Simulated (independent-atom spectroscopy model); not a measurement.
## Ion backscattering of Ho₃Mn₃Ga₂Si

Material: Ho₃Mn₃Ga₂Si, density 7.759 g/cm³ (from a cell in the Crystallography Open Database). Simulated ion backscattering from a thin film (Rutherford cross sections with L'Ecuyer screening, mean atomic weights, no energy loss or resonances); ideal resolution, and atoms about as light as the ion give no peak.

Conditions: 2.3 MeV ⁴He ions, scattering angle 165°.

```
energy (keV)  assignment  relative intensity  kinematic factor  cross section (b/sr)
        1308          Si                 1.4            0.5688                 0.191
        1726          Mn                13.9            0.7505                 0.625
        1835          Ga                14.3            0.7977                 0.964
        2091          Ho               100.0            0.9090                  4.49
```

Question: How do the shares of the listed intensity compare with the atomic fractions?

Answer: Ho: 77.1 % of the intensity, 33.3 % of the atoms; Ga: 11.0 % of the intensity, 22.2 % of the atoms; Mn: 10.7 % of the intensity, 33.3 % of the atoms; Si: 1.1 % of the intensity, 11.1 % of the atoms. The Rutherford cross section grows roughly as Z².
